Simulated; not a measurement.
SbIrS in space group Pca2_1 (No. 29; Sb on 4a, Ir on 4a, S on 4a) at seven volumes, PBEsol in a plane-wave PAW code, shape and atoms relaxed at each. One row is withheld.

```
V (Å³/atom)  P (GPa)  gap on the k-mesh (eV)
-----------  -------  ----------------------
16.604         19.43                    0.65
17.152         11.76                    0.74
17.699          5.35                    0.82
18.247          0.00                    0.89
18.794         -4.46                    0.94
19.341             ?                       ?
19.889        -11.24                    1.03
```

**Question.** Fit the shown pressures and predict the withheld one.

**Answer.** Third-order Birch–Murnaghan: P = (3/2)B₀(x^(7/2) − x^(5/2))[1 + (3/4)(B′ − 4)(x − 1)] with x = (V₀/V)^(2/3). Least squares on the six rows gives V₀ = 18.247 Å³/atom, B₀ = 162.2 GPa, B′ = 5.05. At V = 19.341, x = 0.9619 and P = -8.15 GPa. The run itself gave -8.17 GPa.

**Question.** Do the same for the gap.

**Answer.** A parabola in y = ln(V/V₀) gives E_g = 0.89 + (2.1)y + (-5)y² eV; at y = 0.0582 that is 0.99 eV. The run gave 0.99 eV.

The first step of the workflow began from a Materials Project structure, measured or hypothetical; the Crystallography Open Database files this formula in space group No. 29, but the cells were not matched. Whether it is the stable phase at ambient conditions was not checked. The cell was relaxed with PBEsol under the symmetry of its start; its stability against distortions is not shown here. The run is not spin-polarised. Spin–orbit coupling is left out wherever it is not named.

Potentials: the later of the program's two PAW sets.
